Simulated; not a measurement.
GaAs (zinc blende, F-43m) at seven volumes, PBEsol (plane waves, PAW), scaled uniformly. One row is withheld.

| V (Å³/atom) | P (GPa) |
|---|---|
| 20.611 | 8.14 |
| 21.291 | 4.96 |
| 21.970 | 2.27 |
| 22.650 | 0.01 |
| 23.329 | -1.91 |
| 24.008 | -3.53 |
| 24.688 | ? |

Fit the shown pressures and predict the withheld one.

P = (3/2)B₀(x^(7/2) − x^(5/2))[1 + (3/4)(B′ − 4)(x − 1)] with x = (V₀/V)^(2/3). Least squares on the six rows gives V₀ = 22.652 Å³/atom, B₀ = 69.4 GPa, B′ = 4.59. At V = 24.688, x = 0.9442 and P = -4.91 GPa. The run itself gave -4.82 GPa. At this volume the PBEsol gap has closed, while the run kept fixed occupations on a 9×9×9 k-mesh. The small difference can therefore come from how the touching bands are filled on that mesh, and is no measure of the fit's quality.

The cell was relaxed with PBEsol under the symmetry of its start.

Potentials: the later of the program's two PAW sets.
